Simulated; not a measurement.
Data:

PmAs₃:
```
CELL_PARAMETERS angstrom
      4.38422     0.00000     0.00000
      0.00000     4.38422     0.00000
      0.00000     0.00000     4.38422
ATOMIC_POSITIONS crystal
  Pm 0.00000 0.00000 0.00000
  As 0.00000 0.50000 0.50000
  As 0.50000 0.00000 0.50000
  As 0.50000 0.50000 0.00000
```
The run started spin-polarised and ended ferromagnetic.

This is the r²SCAN-relaxed structure.

### Question
All from r²SCAN in a plane-wave PAW code, unless another level is named. Estimate the electronic character.

### Answer
metallic (no gap).

### Question
Give the density of states at the Fermi level.

### Answer
0.62 states/eV per atom (mean over ±0.08 eV).

Space group Pm-3m (Cu3Au type). The first step of the workflow began from a Materials Project structure, measured or hypothetical; the Crystallography Open Database copy checked does not list it. Its standing as an ambient phase is unchecked. The r²SCAN relaxation kept the symmetry of its start; its stability against distortions is not shown here. Magnetic state: ferromagnetic, the only order run, not a proven ground state. The cell computed holds one magnetic atom, so no antiferromagnetic order was within reach. The 4f shell is in the valence, and the state reached may lie above the lowest one. Other orbital occupations within this spin state were not tried. No Hubbard U is applied. Spin–orbit coupling is left out wherever it is not named.

Potentials: the later of the program's two PAW sets.
